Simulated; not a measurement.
# Two-dimensional Y, first-principles data

Y:
```xyz
1
Lattice="3.4339 0.0000 0.0000 -1.7169 2.9738 0.0000 0.0000 0.0000 26.0000" Properties=species:S:1:pos:R:3 pbc="T T F"
Y      0.0000     0.0000    13.0000
```
The run is spin-polarised; directions of the spins, atom by atom: ↑.
The layer is periodic in x and y and isolated along z.

Method: the unnamed program at the PBE level (PAW). Lattice and atoms are relaxed at this level; other levels are named.

Structure:

```json
{
 "In-plane lattice": "a = 3.434 Å",
 "distance_between_the_outermost_nuclei": "0.00 Å"
}
```

Electronic structure:

```json
{
  "electronic_character": "metallic",
  "work_function": "3.59 eV"
}
```

Magnetism:

```json
{
  "magnetic_order": "ferromagnetic",
  "net_moment": "1.18 μB per atom"
}
```

Space group P6/mmm (flat triangular-type). The layer was typed in or built on a layer type; whether it exists free-standing was not checked. It is flat by the symmetry kept. The PBE relaxation kept the symmetry of its start; whether a distortion lowers the energy is not shown. The final state is ferromagnetic, chosen from 2 collinear starts compared on coarse meshes (ties went to the first, and starts can fall back to one state), not a proven ground state.

Potentials: the later of the program's two PAW sets.
